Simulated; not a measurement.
Values for one crystal, relaxed and computed with an electronic-structure code at the PBEsol level (PAW); other levels are named.

| Item | Value |
|---|---|
| Volume per atom | 21.33 Å³ |
| Band gap | 0.25 eV (indirect) |
| Pressure derivative B′ | 4.5 |
| Hill bulk and shear moduli | 81.1 and 56.0 GPa |
| Electron effective mass | 0.14, 0.27, 4.1 mₑ (principal values) |
| Formation energy from the elements (no fitted shifts) | 0.013 eV/atom |
| Gap with spin–orbit coupling | 0.20 eV |

Question: Which compound is it?
(A) SiGe, Pmma (Si on 2e, Si on 2f, Ge on 2e, Ge on 2f)
(B) CdF2, fluorite
(C) CsGeI3, R3m (I on 9b, Cs on 3a, Ge on 3a)
(D) Al2ZnSe4, I-4 (Al on 2d, Al on 2b, Zn on 2a, Se on 8g)

Answer: A, SiGe, Pmma (Si on 2e, Si on 2f, Ge on 2e, Ge on 2f)

The start of the workflow was typed in or built on a structure type; neither database checked (COD, Materials Project) lists it. Its standing as an ambient phase is unchecked. The PBEsol relaxation kept the symmetry of its start; of distortions, only those at the zone centre were tested. The references are the lowest solids computed at this level, not always the standard phases. Spin–orbit coupling is left out wherever it is not named.

Potentials: the later of the program's two PAW sets.
